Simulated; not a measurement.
**PtC: one input, then a changed one**

The structure comes from a relaxation in the same program, started in the rocksalt type. Whether it is a known phase or the ground state wasn't checked. The listed cell was then made from it by scaling, straining or moving an atom.

First run: DFT, PBE, PAW with the program's default frozen-core files, scalar-relativistic.

Command: `dft run input.yaml --threads 1 --pin off --max-ram 2048MiB --backend cpu --events-out ev --progress --plain --runs-dir out` The run took 3 s on 1 thread of Arm Neoverse V2, on a shared host.

```yaml
crystal:
  lattice:
    - [0.0, 2.2179116495, 2.2179116495]
    - [2.2179116495, 0.0, 2.2179116495]
    - [2.2179116495, 2.2179116495, 0.0]
  atoms:
    - { symbol: Pt, position: [0.0, 0.0, 0.0] }
    - { symbol: C, position: [0.5, 0.5, 0.5] }
kpoints:
  mp_grid: { grid: [13, 13, 13] }
scf:
  occupations: { method: fermi_dirac, width: 0.03 }
hamiltonian:
  xc: pbe
  pseudopotentials: { kind: paw }
output:
  forces: true
  stress: true
  eigenvalues: true
  efg: { contact_densities: true }
```

Result: converged; pressure 5.51 GPa; no gap on the k mesh; 6 SCF iterations.

Spin–orbit coupling is left out, though it moves levels of the heavy atoms by tenths of an eV or more.

The input is then changed:

```diff
@@ -8,5 +8,5 @@
     - { symbol: C, position: [0.5, 0.5, 0.5] }
 kpoints:
-  mp_grid: { grid: [13, 13, 13] }
+  mp_grid: { grid: [10, 10, 10] }
 scf:
   occupations: { method: fermi_dirac, width: 0.03 }
```

Problem. Predict the outcome of the changed run.

Solution. It converged; energy at zero smearing -2.2 meV/atom from the first run; pressure 5.19 GPa; no gap on the k mesh; 6 SCF iterations.

The results part of its log:

```
SCF 1 converged in 6 iterations: F = -12771.031555 eV  dr2 = 2.56e-10
  greatest PAW one-centre occupation: 1.000 electrons in one spin orbital (limit 2), on the Pt atom at site 0 (counted from 0), in its partial waves of l = 0
SCF converged after 6 iterations
Free energy (F): -12771.031555 eV
Harris-Foulkes:  -12771.031555 eV  (|F-HF|=4.93e-10)
Internal energy: -12771.027880 eV  (E = F + TS)
E sigma→0 (E₀):  -12771.029717 eV
Entropy (-TS):   -0.003676 eV (-1.838 meV/atom)
Fermi energy:    20.108552 eV
--- Per-component energies (eV) ---
  E_band       = -152.846184
  E_kinetic    = 723.414429
  E_local      = -1702.007610  (includes V_loc(G=0)·N_el)
  E_nonlocal   = 226.561899
  E_hartree    = 627.524219
  E_xc         = -309.052740
  E_vxc        = -361.460200  (∫ρ·V_xc dr)
  E_paw        = -9552.579815  (= ΣΔE_a)
  E_vpaw       = -294.403674  (= ΣTr[D̂ρ^β])
  E_aug_tail   = 0.000234  (compensation charges beyond the density's cutoff)
  E_ewald      = -2784.888495
  E_smearing   = -0.003676  (= −TS)
  E_closure    = -0.000000  (closes the sum)
  Σ components = -12771.031555   (vs F -12771.031555, Δ=0.00e0)
--- Forces (eV/Å), atoms counted from 1 ---
  atom   1  Pt    -0.00000000     0.00000000    -0.00000000
  atom   2  C      0.00000000    -0.00000000    -0.00000000
  max |Σ_I F_I| component: 1.02e-30 eV/Å
--- Stress (GPa, compression-positive) ---
        5.188107      -0.000000      -0.000000
        0.000000       5.188107       0.000000
       -0.000000       0.000000       5.188107
  P = ⅓ Tr σ = 5.1881 GPa (51.881 kbar)
--- PAW observables at the nuclei: V_zz in 10²¹ V/m², potentials from the cell's mean, atoms counted from 1 ---
  atom   1  Pt V_zz =    -0.000000   η = 0.0000   by run symmetry: forbidden
            electrostatic potential = -16123.612556 V   contact ρ = 12084519.500333 e/Å³
  atom   2  C  V_zz =    +0.000000   η = 0.0000   by run symmetry: forbidden
            electrostatic potential = -428.216035 V   contact ρ = 869.406859 e/Å³
--- Band table (eV; the first three rows and the last of 47) ---
  k-point 0: bands = ["-79.1874", "-33.3711", "-33.3711", "-33.3711", "5.0600", "15.6525", "15.6525", "15.6525", "16.3789", "16.3789", "19.7709", "19.7709", "19.7709", "26.1759", "32.2266"]
  k-point 1: bands = ["-79.1869", "-33.3832", "-33.3728", "-33.3728", "5.2915", "15.3523", "15.5718", "15.5718", "16.0631", "16.0631", "19.4890", "20.5253", "20.5253", "26.7196", "32.4399"]
  k-point 2: bands = ["-79.1856", "-33.4147", "-33.3770", "-33.3770", "5.9610", "14.4760", "14.7505", "14.7505", "16.3582", "16.3582", "19.0725", "22.0515", "22.0515", "27.7865", "32.2067"]
  k-point 46: bands = ["-79.1806", "-33.4637", "-33.4426", "-33.4193", "8.0191", "13.8597", "13.8857", "14.0378", "18.3015", "18.7139", "18.8524", "20.0649", "20.8086", "28.5645", "31.9813"]
```
